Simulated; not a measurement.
The relaxed structure here is a generated cell of Hf: the first start was made by placing the elements on the sites of a structure type, and the end was not matched to a known phase here, so it may be hypothetical. Known forms of Hf include space group No. 194.

One stationary structure of Hf. Space group Fm-3m (No. 225), fcc (Cu type). Computed with PBEsol (plane waves to 420 eV, PAW, scalar-relativistic).

```xyz
1
Lattice="0.0000 2.2095 2.2095 2.2095 0.0000 2.2095 2.2095 2.2095 0.0000" Properties=species:S:1:pos:R:3 pbc="T T T"
Hf     0.0000     0.0000     0.0000
```

```yaml
volume_per_atom: 21.57 Å³
density: 13.74 g/cm³
band_gap: no gap (metallic)
Density of states at the Fermi level: about 1.4 states/eV/atom (0.05 eV Fermi–Dirac broadening, 18×18×18 k-mesh)
shortest_distances: Hf–Hf 3.12 Å
k-mesh: 18×18×18
```

Band energies at high-symmetry points (eV from the Fermi level; labels of this space group; no spin-orbit coupling), from −5 eV up to 4.0 eV:

```tsv
point	energies
Γ	1.38 1.38 1.38
X	-3.43 -2.28 2.73
U	-2.36 -1.50 0.92
K	-2.36 -1.50 0.92
L	-3.76 0.72 1.14 1.14
W	-1.89 -0.41 -0.41 2.55
```

No spin polarisation in the result.

The run could not lose the symmetry of its start, so the end can be a saddle point.

It was reached from a disturbed copy of a P6/mmm (No. 191) cell (AFLOW prototype A_hP1_191_a (A_f, as in Sn)), against which it lies -0.39 eV/atom.
